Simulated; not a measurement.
**Calculated S-33 NMR of the central transition for MoS2**

Cell: a computed structure from the Materials Project (it need not be an observed phase), ions relaxed with PBE at fixed cell.

Space group P6_3/mmc (No. 194); a = 3.1854, c = 13.1784 Å, γ = 120.00°.

| site | Wyckoff | site symmetry | x | y | z |
| --- | --- | --- | --- | --- | --- |
| Mo | 2b | -6m2 | 0.0000 | 0.0000 | 0.2500 |
| S | 4f | 3m. | 0.3333 | 0.6667 | 0.3684 |

One atom of each set is listed.

Level of theory: DFT, PBE, plane waves and PAW, scalar-relativistic, collinear spin, 420 eV cutoff, Γ-centred 11×11×3 k-points, Fermi–Dirac smearing 0.02 eV. Start moments as typed (μB): 2 on each Mo, none on the rest.

S-33 has I = 3/2 and Q = -69.40 mb (Pyykkö 2018); at 11.7 T its Larmor frequency is ν₀ = 38.3 MHz. Only the quadrupole interaction is simulated: positions count from each site's isotropic chemical shift, and shift anisotropy, dipolar and J coupling are left out.

**Question.** Give C_Q, η, the quadrupolar product P_Q = |C_Q|(1 + η²/3)^½, the second-order isotropic shift and the breadth of the pattern (static powder) for each S site.

**Answer.** 

```json
{"site": "S", "first shell": "3 Mo at 2.41 Å", "C_Q (MHz)": "9.39", "η": "0.00", "P_Q (MHz)": "9.39", "δ_QIS (ppm)": "-1503", "breadth (kHz)": "300"}
```

δ_QIS = −(ν_Q²/30ν₀²)[I(I+1) − 3/4](1 + η²/3) × 10⁶ ppm with ν_Q = 3|C_Q|/[2I(2I−1)]; it falls as 1/B₀² in ppm, and the breadth as 1/B₀ in kHz.

An axis of threefold or higher order runs through S, so V_zz lies along it and η is zero.

Without spin–orbit coupling (the program notes it for Mo) the gradients can shift by some per cent, and by up to a factor of two, as the program warns. The start moments die out, and the run ends without spin.

Timing: the run behind this (6 atoms in its input) took 8.4 s of wall time on 4 threads of Intel Xeon 6975P-C (Granite Rapids), with a peak memory of 0.62 GiB. Command: `dft run input.yaml --threads 4 --pin off --max-ram 8192MiB --backend cpu --events-out ev --progress --plain --runs-dir out`. The host was shared with other jobs. The program was a development build.
